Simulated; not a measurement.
Here is the system:

K$_{2}$S:
```cif
data_K2S
_chemical_formula_sum 'K2 S1'
_space_group_name_H-M_alt 'P 1'
_space_group_IT_number 1
_cell_length_a 5.08458
_cell_length_b 5.08458
_cell_length_c 5.08458
_cell_angle_alpha 60.000
_cell_angle_beta 60.000
_cell_angle_gamma 60.000
loop_
_space_group_symop_operation_xyz
  'x, y, z'
loop_
_atom_site_label
_atom_site_type_symbol
_atom_site_fract_x
_atom_site_fract_y
_atom_site_fract_z
_atom_site_occupancy
K1 K 0.25000 0.25000 0.25000 1
K2 K 0.75000 0.75000 0.75000 1
S1 S 0.00000 0.00000 0.00000 1
```

This is the LDA-relaxed structure.

### Question
All from plane-wave PAW LDA, unless another level is named. Give the electronic dielectric constant ε∞ (DFPT).

### Answer
3.24.

### Question
Give the static dielectric constant ε0 (ions relaxed, cell fixed).

### Answer
5.78.

### Question
What about the Born charges (a third of the trace)?

### Answer
K +0.95, S -1.90 e.

Space group Fm-3m (anti-fluorite). The cell was relaxed with LDA under the symmetry of its start; phonons on a q-mesh show no instability.

Potentials: the later of the program's two PAW sets.
